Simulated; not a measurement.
**rocksalt-structured CmBi**

Level of theory: DFT, PBE+U (U_eff = 4 eV on Cm 5f), scalar-relativistic, collinear spin; plane waves to 420 eV with PAW datasets, 8×8×4 k-mesh, Gaussian smearing of 0.05 eV. The datasets are the program's generated set soft_2.

```xyz
4
Lattice="0.0000 3.2406 3.2406 3.2406 0.0000 3.2406 6.4813 6.4813 0.0000" Properties=species:S:1:pos:R:3 pbc="T T T"
Cm    3.2406    3.2406    3.2406
Bi    0.0000    0.0000    0.0000
Cm    6.4813    6.4813    3.2406
Bi    3.2406    3.2406    0.0000
```

The compound is reported in the structure type of the start.

Magnetic state: antiferromagnetic, site spin moments Cm 7.00, -7.00 μB.

Problem. Which orbitals carry the states at the Fermi level, and how many states are there?

Solution. Within 0.1 eV of it: Cm 6d 54 %, Bi 6p 38 % (shares among the projected shells; no valence p shell of Cm is among them). The density of states at the Fermi level is about 0.55 states/eV per cell, averaged over 0.3 eV.

Density of states (tetrahedra, averaged over 0.4 eV; states/eV per cell of 4 atoms; energy in eV from the Fermi level; projections on Löwdin-orthogonalised atomic orbitals, summed over sites):

| E | total | Cm 5f up | Cm 5f down | Bi 6p | Cm 6d up | Cm 6d down |
| --- | --- | --- | --- | --- | --- | --- |
| -6.05 | 33.7 | 16.7 | 16.7 | 0.1 | 0.0 | 0.0 |
| -5.65 | 1.3 | 0.7 | 0.7 | 0.0 | 0.0 | 0.0 |
| -5.25 | 0.0 | 0.0 | 0.0 | 0.0 | 0.0 | 0.0 |
| -4.85 | 0.0 | 0.0 | 0.0 | 0.0 | 0.0 | 0.0 |
| -4.45 | 0.0 | 0.0 | 0.0 | 0.0 | 0.0 | 0.0 |
| -4.05 | 0.8 | 0.0 | 0.0 | 0.4 | 0.1 | 0.1 |
| -3.65 | 2.3 | 0.0 | 0.0 | 1.2 | 0.3 | 0.3 |
| -3.25 | 2.3 | 0.0 | 0.0 | 1.3 | 0.2 | 0.2 |
| -2.85 | 2.7 | 0.0 | 0.0 | 1.6 | 0.2 | 0.2 |
| -2.45 | 1.3 | 0.0 | 0.0 | 0.9 | 0.1 | 0.1 |
| -2.05 | 3.7 | 0.0 | 0.0 | 2.4 | 0.6 | 0.6 |
| -1.65 | 8.3 | 0.0 | 0.0 | 4.6 | 1.6 | 1.6 |
| -1.25 | 4.1 | 0.0 | 0.0 | 2.4 | 0.8 | 0.8 |
| -0.85 | 3.0 | 0.1 | 0.1 | 1.9 | 0.5 | 0.5 |
| -0.45 | 1.1 | 0.0 | 0.0 | 0.6 | 0.2 | 0.2 |
| -0.05 | 0.5 | 0.0 | 0.0 | 0.2 | 0.1 | 0.1 |
| 0.35 | 0.9 | 0.0 | 0.0 | 0.2 | 0.3 | 0.3 |
| 0.75 | 1.9 | 0.1 | 0.1 | 0.2 | 0.7 | 0.7 |
| 1.15 | 2.6 | 0.2 | 0.2 | 0.2 | 0.9 | 0.9 |
| 1.55 | 3.9 | 0.7 | 0.7 | 0.2 | 1.0 | 1.0 |
| 1.95 | 25.2 | 10.8 | 10.8 | 0.1 | 1.3 | 1.3 |
| 2.35 | 14.1 | 4.4 | 4.4 | 0.3 | 1.8 | 1.8 |
| 2.75 | 7.7 | 0.5 | 0.5 | 0.4 | 2.5 | 2.5 |
| 3.15 | 5.9 | 0.2 | 0.2 | 0.5 | 2.0 | 2.0 |
| 3.55 | 3.8 | 0.1 | 0.1 | 0.5 | 1.3 | 1.3 |
| 3.95 | 4.4 | 0.1 | 0.1 | 0.7 | 1.4 | 1.4 |

Formal charges Cm³⁺, Bi³⁻ leave Cm³⁺ with an open 5f⁷ shell. The run still finds no gap: within 0.1 eV of the Fermi level the projected states are 54 % Cm 6d, 38 % Bi 6p.

Hund's first rule gives Cm³⁺ with 7 f electrons 7 unpaired spins, a spin moment of 7 μB; the run has 7.00 μB on Cm (atomic spheres) and 7.06 f electrons on orthogonalised orbitals. The moment is close to the ion's, so in this run the shell is localised and nearly fully polarised.

Spin–orbit coupling, which matters for such heavy elements, is left out. The run wasn't fully tested for a lower electronic state. Site moments are of spin, integrated over atomic spheres.
